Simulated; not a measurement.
Cs2LiGaF6, vacancy hop by nudged elastic band

input.yaml:

```yaml
crystal:
  lattice:
    - [3.11672814, 5.3983315, 0.0]
    - [-3.116729, 5.39833199, 0.0]
    - [0.0, 0.0, 10.146702]
  atoms:
    - { symbol: Li, position: [0.0024727, 0.00016988, 0.24966946] }
    - { symbol: Cs, position: [0.33242308, 0.33171441, 0.13676644] }
    - { symbol: Cs, position: [0.6667273, 0.67053257, 0.36337912] }
    - { symbol: F, position: [0.13993415, 0.13939279, 0.38211948] }
    - { symbol: F, position: [0.13641653, 0.72680808, 0.3820941] }
    - { symbol: F, position: [0.27306244, 0.86448612, 0.11930401] }
    - { symbol: F, position: [0.86225967, 0.86277196, 0.12031869] }
    - { symbol: F, position: [0.85910694, 0.28002829, 0.11915588] }
    - { symbol: Ga, position: [0.00318389, 0.00322168, 0.00168812] }
    - { symbol: Li, position: [-0.00296742, 0.00594058, 0.74482219] }
    - { symbol: Cs, position: [0.3336938, 0.33474495, 0.63502767] }
    - { symbol: Cs, position: [0.66708376, 0.66161136, 0.86516629] }
    - { symbol: F, position: [0.14219335, 0.14290535, 0.87809945] }
    - { symbol: F, position: [0.71780254, 0.14247796, 0.87990384] }
    - { symbol: F, position: [0.13633305, 0.7247062, 0.88118666] }
    - { symbol: F, position: [0.28237343, 0.85844481, 0.61923493] }
    - { symbol: F, position: [0.85761683, 0.86552103, 0.62317619] }
    - { symbol: F, position: [0.8637445, 0.28091129, 0.62037118] }
    - { symbol: Ga, position: [-0.00399002, 0.00444457, 0.50091948] }
kpoints:
  mp_grid: { grid: [3, 3, 2] }
magnetization:
  spin_polarized: false
scf:
  occupations: { method: fermi_dirac, width: 0.1 }
hamiltonian:
  pseudopotentials: { kind: paw }
  xc: pbe
basis:
  ecutwfc: 420
neb:
  images: 3
  relax_end_points: true
  climbing: true
  f_tol: 0.1
  max_iterations: 40
  order_check: false
  final_atoms:
    - { symbol: Li, position: [0.0024727, 0.00016988, 0.24966946] }
    - { symbol: Cs, position: [0.33242308, 0.33171441, 0.13676644] }
    - { symbol: Cs, position: [0.6667273, 0.67053257, 0.36337912] }
    - { symbol: F, position: [0.13993415, 0.13939279, 0.38211948] }
    - { symbol: F, position: [0.13641653, 0.72680808, 0.3820941] }
    - { symbol: F, position: [0.27306244, 0.86448612, 0.11930401] }
    - { symbol: F, position: [0.86225967, 0.86277196, 0.12031869] }
    - { symbol: F, position: [0.85910694, 0.28002829, 0.11915588] }
    - { symbol: Ga, position: [0.00318389, 0.00322168, 0.00168812] }
    - { symbol: Li, position: [-0.00296742, 0.00594058, 0.74482219] }
    - { symbol: Cs, position: [0.3336938, 0.33474495, 0.63502767] }
    - { symbol: Cs, position: [0.66708376, 0.66161136, 0.86516629] }
    - { symbol: F, position: [0.14219335, 0.14290535, 0.87809945] }
    - { symbol: F, position: [0.71780254, 0.14247796, 0.87990384] }
    - { symbol: F, position: [0.13633305, 0.7247062, 0.88118666] }
    - { symbol: F, position: [0.28237343, 0.85844481, 0.61923493] }
    - { symbol: F, position: [0.72240987, 1.13628425, 0.38033003] }
    - { symbol: F, position: [0.8637445, 0.28091129, 0.62037118] }
    - { symbol: Ga, position: [-0.00399002, 0.00444457, 0.50091948] }
```

Launch command:

```bash
dft run input.yaml --threads 4 --pin off --max-ram 8192MiB --backend cpu --events-out ev --progress --plain --runs-dir out
```

Origin of the cell: a database entry, scaled a little.

The cell is 1×1×2 cells of Cs2LiGaF6 with one F taken out; atom 17 (F) hops into the empty site, 2.87 Å away before the end points are relaxed. All atoms were shaken by about 0.02 Å first.

Output (shortened):

```
SCF iter   1: F=—  HF=-39570.510048 eV  Δρ=3.80e-3  dr2=1.97e-1  defer=8
SCF iter   2: F=—  HF=-39570.463578 eV  Δρ=5.34e-3  dr2=1.11e-1  defer=121
SCF iter   3: F=—  HF=-39570.442625 eV  Δρ=3.39e-3  dr2=4.30e-2  defer=119
[… 10 lines left out …]
SCF iter  14: F=—  HF=-39570.431206 eV  Δρ=7.24e-6  dr2=2.13e-7  defer=114
SCF iter  15: F=—  HF=-39570.431206 eV  Δρ=6.06e-6  dr2=1.17e-7
SCF iter  16: F=-39570.431206 eV  HF=-39570.431206 eV  Δρ=3.93e-6  dr2=5.82e-8
NEB iter   1: max|band force component| = 3.344e1 eV/Å  barrier→ = 7.3578 eV  barrier← = 7.3578 eV  Δτ_max = 0.1991 Å  (82 SCF iters)
NEB iter   2: max|band force component| = 1.011e1 eV/Å  barrier→ = 2.5667 eV  barrier← = 2.5667 eV  Δτ_max = 0.1988 Å  (44 SCF iters)
NEB iter   3: max|band force component| = 5.654e0 eV/Å  barrier→ = 1.6498 eV  barrier← = 1.6498 eV  Δτ_max = 0.1800 Å  (45 SCF iters)
NEB iter   4: max|band force component| = 2.018e0 eV/Å  barrier→ = 0.9814 eV  barrier← = 0.9815 eV  Δτ_max = 0.1211 Å  (45 SCF iters)
NEB iter   5: max|band force component| = 9.889e-1 eV/Å  barrier→ = 0.8195 eV  barrier← = 0.8196 eV  Δτ_max = 0.0536 Å  (45 SCF iters)
NEB iter   6: max|band force component| = 5.528e-1 eV/Å  barrier→ = 0.7816 eV  barrier← = 0.7816 eV  Δτ_max = 0.0303 Å  (35 SCF iters)
NEB iter   7: max|band force component| = 2.879e-1 eV/Å  barrier→ = 0.7668 eV  barrier← = 0.7669 eV  CI = image 2  Δτ_max = 0.0286 Å  (35 SCF iters)
NEB iter   8: max|band force component| = 9.753e-2 eV/Å  barrier→ = 0.7547 eV  barrier← = 0.7548 eV  CI = image 2  Δτ_max = 0.0298 Å  (31 SCF iters)
NEB iter   9: max|band force component| = 5.288e-2 eV/Å  barrier→ = 0.7498 eV  barrier← = 0.7498 eV  CI = image 2  Δτ_max = 0.0000 Å  (12 SCF iters)
--- NEB band (5 images, 9 band iterations, 374 SCF iterations, 156 more in tests of the images' electronic states and relaxations of end points) ---
  forward barrier  = 0.749808 eV
  backward barrier = 0.749842 eV
  lagrangian_above_aufbau_ev (what the smearing adds, to first order; not taken off the barriers): saddle image -0.097559 eV, end points -0.088519 and -0.088532 eV
  climbing image's point = of an order that was not read
  energies are F+E_penalty+E_count in eV, relative to image 0
  image     s (Å)  Δ vs image 0  max|band force component| (eV/Å)
      0    0.0000      0.000000                                 —
      1    0.9103      0.281949                          4.986e-2
  *   2    1.8143      0.749808                          4.919e-2
      3    2.7072      0.286502                          5.288e-2
      4    3.6103     -0.000035                                 —
```

The converged band:

| image | path over all atoms (Å) | ΔF (eV) | F x | y | z (Å) |
| --- | --- | --- | --- | --- | --- |
| 0 | 0.00 | 0.000 | -0.07 | 9.19 | 6.32 |
| 1 | 0.91 | 0.282 | -0.49 | 9.09 | 5.74 |
| 2 | 1.81 | 0.750 | -0.94 | 9.19 | 5.07 |
| 3 | 2.71 | 0.287 | -1.24 | 9.53 | 4.41 |
| 4 | 3.61 | 0.000 | -1.37 | 9.94 | 3.83 |

Highest image (2), forces in eV/Å:

```xyz
19
Lattice="3.117 5.398 0.000 -3.117 5.398 0.000 0.000 0.000 10.147" Properties=species:S:1:pos:R:3:forces:R:3 pbc="T T T" image=2
Li    0.428    0.060    2.498   -0.012   -0.005   -0.024
Cs    0.029    3.543    1.331   -0.003    0.000    0.007
Cs    0.142    7.105    3.598    0.004   -0.002   -0.009
F     0.035    1.527    3.641   -0.025    0.014    0.012
F    -1.619    4.624    3.775    0.030   -0.021   -0.003
F    -1.718    6.126    1.064   -0.006    0.004   -0.007
F     0.045    9.251    1.196   -0.008   -0.003    0.002
F     1.826    6.076    1.231   -0.007    0.005    0.008
Ga   -0.040   -0.046    0.001    0.028    0.049    0.002
Li   -0.176    0.409    7.650   -0.002   -0.014    0.021
Cs   -0.170    3.683    6.551    0.000    0.007    0.008
Cs   -0.080    7.206    8.818   -0.001   -0.005   -0.006
F    -0.087    1.586    9.084    0.006   -0.005    0.003
F     1.736    4.674    8.955    0.003   -0.007   -0.003
F    -1.906    4.630    8.916    0.008   -0.004   -0.009
F    -1.827    6.199    6.504    0.019   -0.012   -0.008
F    -0.942    9.189    5.071   -0.007   -0.013   -0.001
F     1.679    6.316    6.375   -0.026    0.018    0.007
Ga    0.046    0.103    5.073   -0.001   -0.007    0.000
```

Barrier of this path: 0.75 eV forwards, 0.75 eV backwards, after 9 band iterations.

Caveats: no moments, though an odd count or open d shells may carry them; the k mesh is coarse if the cell is a metal; a small cell with a neutral vacancy and no spin, whose shape can make like sites unlike; the cell is held at a rescaled volume, and strain moves barriers; the hop was drawn among near neighbours and need not be the easiest path; few images and a loose tolerance, and neither the top nor the ends were tested for their order.

Time: 3.1 min on 4 threads of AMD EPYC 9R45 96-Core Processor (Zen 5), on a shared host, peak memory 2 GiB, from the program's own first density.
